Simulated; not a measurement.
A run. Input:

Input:
```yaml
crystal:
  lattice:
    - [1.785761867, 1.0310100946, 5.764211924]
    - [-1.785761867, 1.0310100946, 5.764211924]
    - [0.0, -2.0620201892, 5.764211924]
  atoms:
    - { symbol: Mn, position: [0.0, 0.0, 0.0], spin: 4.22 }
    - { symbol: S, position: [0.7500000163, 0.7500000163, 0.7500000163], spin: 0.0 }
    - { symbol: Mn, position: [0.5, 0.5, 0.5], spin: -4.22 }
    - { symbol: S, position: [0.2499999837, 0.2499999837, 0.2499999837], spin: 0.0 }
kpoints:
  mp_grid: { grid: [9, 9, 9] }
hamiltonian:
  xc: pbesol
  pseudopotentials: { kind: paw }
magnetization: { spin_polarized: true }
scf:
  occupations: { method: gaussian, width: 0.02 }
phonons:
  method: dfpt
  response_accuracy: low
  eigenvectors: true
  rigid_motions: translations
  dielectric: true
```

Output (shortened):

```
zone centre: on kpoints.mp_grid the ground state, and the responses unless they are solved on pairs of k-points, stand on 205 of the mesh's 729 k-points, …
Pseudopotentials: kind: paw
Pseudopotential: Mn, paw, valence charge 15
Pseudopotential: S, paw, valence charge 6
Functional definition: PBEsol
a single point of the input's cell can leave the moments in the input for a lower state (scf.lower_state_search) …
Crystal: 4 atoms, lattice volume = 63.676 Å³
Basis set: ecut = 420 eV, 1225 PW (Γ), exchange–correlation on 90×90×90 points (8 copies of the dense FFT grid, shifted against one another)
Bands: 31, of which v1, the nominal top of the filled ones, is band 21 counted from 1 (20 counted from 0)
Symmetry: 12 space group operations
Space group: R-3m (ITA 166), of the structure as read, at distance tolerance 4.0e-5 Å
k-points: 85 of 729
PAW frozen core: Mn, regenerated for the run's functional, and the local potential with it
PAW frozen core: S, regenerated for the run's functional, and the local potential with it
Initial density: superposition of atomic densities (chi_scale 0.1, normalization cell, long waves kept (reshape's long-wave potential 0.00 eV rms))
Starting moments: Σ|m| = 8.44 μB on 2 of 4 sites
Starting magnetic order: antiferromagnet; a translation exchanges its spin sublattices: spin-degenerate at every k-point
Initial wavefunctions: pseudopotential atomic-orbital guess
Eigensolver: davidson
Functional: x = pbesol(κ = 0.804, μ = 0.12345679012345678), c = pbesol(β = 0.046)
SCF 1 converged in 11 iterations: F = -9509.221489 eV  dr2 = 2.78e-10
a single point of the input's cell can leave the moments in the input for a lower state (scf.lower_state_search) …
Crystal: 4 atoms, lattice volume = 63.676 Å³
k-points: 205 of 729 (irreducible under 2 space group operations, time reversal used)
Initial density: read from a saved state, or passed on in memory by an earlier SCF of this step, an earlier step, the calling program or the single point that …
Stability of the state it starts from, as read at its close in the collinear treatment …
Starting moments: Σ|m| = 8.44 μB on 2 of 4 sites; this step starts from the density that it was given
the translation (0.5, 0.5, 0.5) carries every atom to within crystal.symmetry.tolerance of an atom of its element with the starting moment reversed, but both …
all-band conjugate gradients solve this SCF's bands
spin=Collinear: Resta preconditioning applied to the charge; magnetization (m = ρ↑ − ρ↓) channel mixes plain (no charge-response kernel on spin).
SCF 2 converged in 3 iterations: F = -9509.221489 eV  dr2 = 1.16e-11
the translation (0.5, 0.5, 0.5) carries every atom to within crystal.symmetry.tolerance of an atom of its element with the starting moment reversed, but both …
── the response to a field inside a basis, on 16×16×16 k-points: an SCF that follows is theirs, and a resumed run solves both again ──
Crystal: 4 atoms, lattice volume = 63.676 Å³
Bands: 22, of which v1, the nominal top of the filled ones, is band 21 counted from 1 (20 counted from 0)
k-points: 408 of 4096
Initial density: handed on by an earlier stage of this run
Initial wavefunctions: pseudopotential atomic-orbital guess (no wavefunctions were taken with the density)
Eigensolver: Dense (816 Hₖ)
the translation (0.5, 0.5, 0.5) carries every atom to within crystal.symmetry.tolerance of an atom of its element with the starting moment reversed, but both …
all-band conjugate gradients don't solve this SCF's bands (scf.eigensolver.kind)
spin=Collinear: Resta preconditioning applied to the charge; magnetization (m = ρ↑ − ρ↓) channel mixes plain (no charge-response kernel on spin).
SCF 1 converged in 4 iterations: F = -9509.212081 eV  dr2 = 3.30e-8
WARN: field response: inside a basis, on 16×16×16 points, no mesh in reach settles it …
WARN: field response: ε∞ stands inside a basis, on 16×16×16 points …
SCF converged after 3 iterations
Magnetization: 0.0000 μB (21.0000 up, 21.0000 down)
Absolute magnetization: 8.5408 μB (∫|ρ↑−ρ↓|, with the PAW one-centre terms)
Spin contamination: 4.4862 ħ² per cell (⟨S²⟩ above its minimum at these occupations)
Per-site moments (μB) at R_I (Å): [(3.9540034045768775, 1.037711105364723), (-1.1580420335275196e-7, 1.0377109721567521), (-3.954003008830689, 1.0377109721567521), (-1.1580420372831771e-7, 1.037710972156753)]
Free energy (F): -9509.221489 eV
Harris-Foulkes:  -9509.221489 eV  (|F-HF|=9.09e-12)
Internal energy: -9509.221489 eV  (E = F + TS)
E sigma→0 (E₀):  -9509.221489 eV
Fermi energy:    11.788852 eV
--- Per-component energies (eV) ---
  E_band       = -532.509953
  E_kinetic    = 818.631022
  E_local      = -4707.850924  (includes V_loc(G=0)·N_el)
  E_nonlocal   = 563.371223
  E_hartree    = 1939.587021
  E_xc         = -414.838788
  E_vxc        = -460.762605  (∫ρ·V_xc dr)
  E_paw        = -3722.257777  (= ΣΔE_a)
  E_vpaw       = -625.072573  (= ΣTr[D̂ρ^β])
  E_aug_tail   = -0.000016  (compensation charges beyond the density's cutoff)
  E_ewald      = -3986.326449
  E_core_change = 0.463199  (= ΣΔE_core)
  E_smearing   =  0.000000  (= −TS)
  E_closure    = 0.000000  (closes the sum)
  Σ components = -9509.221489   (vs F -9509.221489, Δ=0.00e0)
--- Band table (eV; the first three rows and the last of 410) ---
  k-point 0 ↑: bands = ["-69.5667", "-65.1860", "-38.4516", "-38.4516", "-38.4489", "-34.1600", "-34.1600", "-34.1269", "-3.3134", "-1.6412", "4.3930", "7.0595", "7.0595", "8.7615", "8.7615", "8.9870", "9.9614", "9.9614", "10.0746", "10.1193", "10.1193", …
  k-point 1 ↑: bands = ["-69.5666", "-65.1859", "-38.4528", "-38.4519", "-38.4487", "-34.1616", "-34.1604", "-34.1266", "-3.1816", "-1.6123", "4.5743", "6.9251", "7.0885", "8.3856", "8.5972", "8.9058", "9.0863", "9.7480", "9.7981", "10.3134", "10.8998", …
  k-point 2 ↑: bands = ["-69.5665", "-65.1857", "-38.4558", "-38.4526", "-38.4483", "-34.1657", "-34.1614", "-34.1260", "-2.8140", "-1.5369", "5.0614", "6.5482", "7.1383", "7.1483", "8.2873", "8.3344", "8.8908", "9.5753", "9.5919", "10.5630", "11.0171", …
  k-point 204 ↓: bands = ["-69.5667", "-65.1859", "-38.4528", "-38.4519", "-38.4487", "-34.1616", "-34.1604", "-34.1267", "-2.5719", "-2.4622", "6.3184", "6.5464", "7.3394", "7.7212", "7.9706", "8.3421", "8.8622", "9.1196", "9.7933", "10.8656", "11.1467", …
  band table: 31 of 31 bands, residual norms ≤ 1.0e-3 eV
--- Phonons (Γ-DFPT): 6 representative perturbations + reference, on 205 of 729 k-points (Σ response iterations 18) ---
  k mesh reduced under 2 symmetry operations, with k and −k counted as one. Each operation leaves every solved perturbation unchanged …
  ASR residual: 1.382e-4 → 0.000e0 eV/Å²; symmetrization residual: 3.181e-5 eV/Å²
  ASR residual per site (eV/Å²): 1.38e-4 9.48e-5 2.35e-5 9.48e-5
  Γ frequencies (cm⁻¹): 0.00 0.00 0.00 94.64 94.64 125.08 125.08 156.35 156.35 159.22 231.63 294.44
  ε∞ (high-frequency dielectric tensor):
       17.824345     0.000000     0.000000
        0.000000    17.824345     0.000000
        0.000000     0.000000    15.563783
  ε⁰ (static dielectric tensor: ions relaxed, cell fixed):
       67.059007     0.000000     0.000000
        0.000000    67.059007     0.000000
        0.000000     0.000000    21.771915
  ε⁰ − ε∞ (ionic part):
       49.234662     0.000000     0.000000
        0.000000    49.234662     0.000000
        0.000000     0.000000     6.208132
  softest optical mode at Γ: 94.64 cm⁻¹; the repairs (sum rule, projections) moved no ω² at Γ by more than (2.01 cm⁻¹)²
  Born effective charges Z* (e; rows j = field, columns β = displacement):
    site 0:
         3.17650    0.00000    0.00000
         0.00000    3.17650    0.00000
         0.00000    0.00000    2.08881
    site 1:
        -3.17644    0.00000    0.00000
         0.00000   -3.17644    0.00000
         0.00000    0.00000   -2.08879
    site 2:
         3.17639    0.00000    0.00000
         0.00000    3.17639    0.00000
         0.00000    0.00000    2.08877
    site 3:
        -3.17644    0.00000    0.00000
         0.00000   -3.17644    0.00000
         0.00000    0.00000   -2.08879
  Z* charge neutrality: 6.992e-4 e pre-enforcement
  solved inside a basis spanned on kpoints, on 16×16×16 k-points, which do not settle them: ε∞ is read to err by 1.1e-1, Z* by 3.7e-2 e (field_mesh …
  optical modes at Γ without the LO–TO term, one row a degenerate level:
      ω (cm⁻¹)  modes    IR ((D/Å)²/amu)
         94.64      2             0.0000
        125.08      2            45.9915
        156.35      2             0.0000
        159.22      1             0.0000
        231.63      1             9.9438
        294.44      1             0.0000
  optical modes at Γ + LO–TO along q̂ = [1.0000, 0.0000, 0.0000]:
      ω (cm⁻¹)  modes    IR ((D/Å)²/amu)
         94.64      1             0.0000
         94.64      1             0.0000
        125.08      1            22.9957
        156.35      2             0.0000
        159.22      1             0.0000
        231.63      1             9.9438
        242.61      1            22.9957
        294.44      1             0.0000
  optical modes at Γ + LO–TO along q̂ = [0.0000, 1.0000, 0.0000]:
      ω (cm⁻¹)  modes    IR ((D/Å)²/amu)
         94.64      1             0.0000
         94.64      1             0.0000
        125.08      1            22.9957
        156.35      2             0.0000
        159.22      1             0.0000
        231.63      1             9.9438
        242.61      1            22.9957
        294.44      1             0.0000
  optical modes at Γ + LO–TO along q̂ = [0.0000, 0.0000, 1.0000]:
      ω (cm⁻¹)  modes    IR ((D/Å)²/amu)
         94.64      2             0.0000
        125.08      2            45.9915
        156.35      2             0.0000
        159.22      1             0.0000
        273.95      1             9.9438
        294.44      1             0.0000
```

Cost: around 17 core-minutes (rough) on shared cores.

The cell lies within 0.08 Å of space group Fm-3m (rock salt), so the lower symmetry may be a remainder of the relaxation or due to the spin order. Symmetry was held in the PBEsol relaxation, as lowered by the spin order; of distortions, only those at the zone centre were tested. Spin order of the final state: antiferromagnetic, chosen from 3 collinear starts compared on coarse meshes (ties went to the first, and starts can fall back to one state), not a proven ground state. No Hubbard U is applied. Point labels and valley counts follow the cell and symmetry of the run, lower than the named group.

Potentials: the later of the program's two PAW sets.

The program is a plane-wave DFT code.
